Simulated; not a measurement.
Values for one crystal, relaxed and computed with plane-wave PAW r²SCAN; other levels are named.

- Volume per atom: 13.82 Å³
- Electronic character: metallic (no gap)
- Formation energy from the elements (no fitted shifts): -422 meV/atom
- Density of states at the Fermi level: 0.78 states/eV per atom (mean over ±0.08 eV)

Pick the material that matches.
(A) TaTc, CsCl type
(B) MnRh, CsCl type
(C) Ti2Rh, MoSi2 or CaC2 type
(D) TbZn, CsCl type

B, MnRh, CsCl type

Space group Pm-3m (CsCl type). The first step of the workflow began from a Materials Project structure, measured or hypothetical; the Crystallography Open Database files this formula in space group No. 221, but the cells were not matched. Its standing as an ambient phase is unchecked. The cell was relaxed with r²SCAN under the symmetry of its start; its stability against distortions is not shown here. Magnetic state: ferromagnetic, chosen from 4 collinear starts compared on coarse meshes (ties went to the first, and starts can fall back to one state), not a proven ground state. Other orbital occupations within this spin state were not tried. The references are the lowest solids computed at this level, not always the standard phases. The manganese reference at this level is an antiferromagnetic Cmcm phase, not α-Mn (plain r²SCAN puts it about 0.13 eV/atom below the α-Mn state found). Spin–orbit coupling is left out wherever it is not named.

Potentials: the later of the program's two PAW sets.
